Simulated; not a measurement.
The relaxed structure here is a generated cell of GaSb: the first start was made by placing the elements on the sites of a structure type, and the end was not matched to a known phase here, so it may be hypothetical. Known forms of GaSb include space group No. 216.

One stationary structure of GaSb. Space group P4₂/ncm (No. 138). These are PBE (plane waves to 420 eV, PAW, scalar-relativistic) values and carry that method's errors.

```cif
data_Ga4Sb4
_chemical_formula_sum 'Ga4 Sb4'
_space_group_name_H-M_alt 'P 1'
_space_group_IT_number 1
_cell_length_a 5.63664
_cell_length_b 5.63664
_cell_length_c 7.95856
_cell_angle_alpha 90.000
_cell_angle_beta 90.000
_cell_angle_gamma 90.000
loop_
_space_group_symop_operation_xyz
  'x, y, z'
loop_
_atom_site_label
_atom_site_type_symbol
_atom_site_fract_x
_atom_site_fract_y
_atom_site_fract_z
_atom_site_occupancy
Ga1 Ga 0.75000 0.75000 0.25000 1
Ga2 Ga 0.25000 0.25000 0.25000 1
Ga3 Ga 0.25000 0.75000 0.75000 1
Ga4 Ga 0.75000 0.25000 0.75000 1
Sb1 Sb 0.00000 0.50000 0.46569 1
Sb2 Sb 0.50000 0.00000 0.53431 1
Sb3 Sb 0.00000 0.50000 0.96569 1
Sb4 Sb 0.50000 0.00000 0.03431 1
```

- Volume per atom: 31.61 Å³
- Band gap: no gap (metallic)
- Density of states at the Fermi level: about 0.22 states/eV/atom (0.05 eV Fermi–Dirac broadening, 8×8×6 k-mesh)
- Shortest distances: Ga–Sb 2.63 Å
- k-mesh: 8×8×6

Band energies at high-symmetry points (eV from the Fermi level; labels of this space group; no spin-orbit coupling), from −5 eV up to 3.8 eV:

```tsv
point	energies
Γ	-3.80 -2.80 -2.80 -2.00 -1.23 -0.93 -0.93 -0.55 -0.27 -0.27 0.71 1.15 1.48 1.48 1.97 2.72 2.72 3.08 3.52
X	-4.45 -4.45 -2.97 -2.97 -1.78 -1.78 -1.33 -1.33 -0.63 -0.63 0.19 0.19 0.72 0.72 1.89 1.89 3.52 3.52
M	-3.37 -3.37 -2.14 -2.14 -0.29 -0.29 -0.25 -0.25 0.53 0.53 1.79 1.79 3.26 3.26 3.56 3.56
Z	-3.02 -3.02 -1.93 -1.93 -0.67 -0.67 -0.15 -0.15 -0.07 -0.07 1.30 1.30 1.49 1.49 3.13 3.13 3.58 3.58
R	-2.47 -2.47 -2.47 -2.47 -1.78 -1.78 -1.78 -1.78 1.70 1.70 1.70 1.70 2.16 2.16 2.16 2.16
A	-4.08 -4.08 -3.96 -3.96 -2.91 -2.91 -0.78 -0.78 0.00 0.00 0.82 0.82 1.59 1.59 2.39 2.39 3.57 3.57
```

No spin polarisation in the result.

The run could not lose the symmetry of its start, so the end can be a saddle point.

It was reached from a disturbed copy of a P4₂/mmc (No. 131) cell, against which it lies -0.02 eV/atom.
